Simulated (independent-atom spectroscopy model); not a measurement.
Ion backscattering of CeIn₇Cu₅

Material: CeIn₇Cu₅, density 8.279 g/cm³ (from a DFT-relaxed cell). Simulated ion backscattering from a thin film (Rutherford cross sections with L'Ecuyer screening, mean atomic weights, no energy loss or resonances); ideal resolution, and atoms about as light as the ion give no peak.

Conditions: 0.1 MeV ¹H ions, scattering angle 160°.

```
energy (keV)  assignment  relative intensity  kinematic factor  cross section (b/sr)
        94.0          Cu                26.2            0.9404                   111
        96.7          In               100.0            0.9665                   301
        97.2          Ce                19.5            0.9725                   412
```

Question: How do the shares of the listed intensity compare with the atomic fractions?

Answer: In: 68.6 % of the intensity, 53.8 % of the atoms; Cu: 18.0 % of the intensity, 38.5 % of the atoms; Ce: 13.4 % of the intensity, 7.7 % of the atoms. The Rutherford cross section grows roughly as Z².
